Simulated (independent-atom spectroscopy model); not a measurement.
X-ray reflectivity of MgO / InP

Simulated: specular X-ray reflectivity by Parratt recursion with Névot-Croce roughness and Henke factors; no beam divergence or background; θ is the grazing angle of incidence, not 2θ. Photon energy 8047.8 eV; layers from the top.

```
layer  density (g/cm³)  thickness (nm)  roughness of its top (nm)
  MgO              3.4            4.87                       0.83
  InP             4.81       substrate                       0.46
```

(θ (°), log₁₀ R): (0.100, -0.01), (0.150, -0.01), (0.200, -0.03), (0.250, -0.06), (0.300, -0.32), (0.350, -1.13), (0.400, -1.69), (0.450, -2.15), (0.500, -2.55), (0.550, -2.87), (0.600, -3.07), (0.650, -3.17), (0.700, -3.22), (0.750, -3.26), (0.800, -3.32), (0.850, -3.39), (0.900, -3.48), (0.950, -3.59), (1.000, -3.73), (1.050, -3.88), (1.100, -4.05), (1.150, -4.26), (1.200, -4.49), (1.250, -4.77), (1.300, -5.10), (1.350, -5.53), (1.400, -6.08), (1.450, -6.49), (1.500, -6.22), (1.550, -5.94), (1.600, -5.78), (1.650, -5.71), (1.700, -5.69), (1.750, -5.72), (1.800, -5.77), (1.850, -5.86), (1.900, -5.97), (1.950, -6.10), (2.000, -6.26), (2.050, -6.43)

The reflectivity stays below one half from 0.3° on. Away from its ends the grid shows 1 minimum deeper than 0.02 in log₁₀ R, and log₁₀ R is -6.4 at 2.05°.
